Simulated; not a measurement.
# Bi₂S₃, one structure, two calculations

Cell: a structure deposited in the COD (listed for 7.2 GPa), ions relaxed with PBE at fixed cell.

Space group Pnma (No. 62); a = 10.7010, b = 3.8655, c = 10.5650 Å.

```csv
site,Wyckoff,site symmetry,x,y,z
Bi1,4c,.m.,0.9926,0.2500,0.6773
Bi5,4c,.m.,0.3225,0.2500,0.4718
S9,4c,.m.,0.0516,0.2500,0.1287
S13,4c,.m.,0.3751,0.2500,0.0590
S17,4c,.m.,0.2231,0.2500,0.7968
```

One atom of each set is listed.

First run. Method: Kohn–Sham DFT, PBE, plane waves and PAW, scalar-relativistic, 420 eV cutoff, Γ-centred 3×7×3 k-points, Fermi–Dirac smearing 0.02 eV.

```csv
site,V_zz (10²¹ V/m²),η
Bi1,-3.45,0.01
Bi5,-9.55,0.23
S9,-1.74,0.34
S13,-5.56,0.17
S17,0.98,0.32
```

Second run. The same atoms and settings, except that the functional is r2SCAN and the cutoff is 500 eV.

Q: What does the second run give?

A: 

| site | V_zz | η | change of V_zz |
| --- | --- | --- | --- |
| Bi1 | -3.39 | 0.12 | +0.06 |
| Bi5 | -10.97 | 0.19 | -1.42 |
| S9 | -1.83 | 0.32 | -0.09 |
| S13 | -5.61 | 0.16 | -0.05 |
| S17 | 1.30 | 0.38 | +0.32 |

The largest change of V_zz is on Bi5, from -9.55 to -10.97. In per cent, |V_zz| changes by -2 to +15 on Bi, +1 to +33 on S (all sites that start above 0.5).

For the first run: At this cell the PBE pressure is 10 GPa, so with PBE the cell would grow if it were relaxed. Spin–orbit coupling is left out, which by the program's warning shifts gradients at and beside heavy atoms such as Bi by some per cent, and by up to a factor of two.
For the second run: At this cell the r2SCAN pressure is 9 GPa, so with r2SCAN the cell would grow if it were relaxed. Spin–orbit coupling is left out, which by the program's warning shifts gradients at and beside heavy atoms such as Bi by some per cent, and by up to a factor of two.

Of two timed runs behind this (inputs of 20 atoms), the shorter took 66 s of wall time and the longer 2 min, on 2 threads of Arm Neoverse V2. Launch command: `dft run input.yaml --threads 2 --pin off --max-ram 5120MiB --backend cpu --events-out ev --progress --plain --runs-dir out`. The hosts were shared, so the times are rough. The program was a development build.
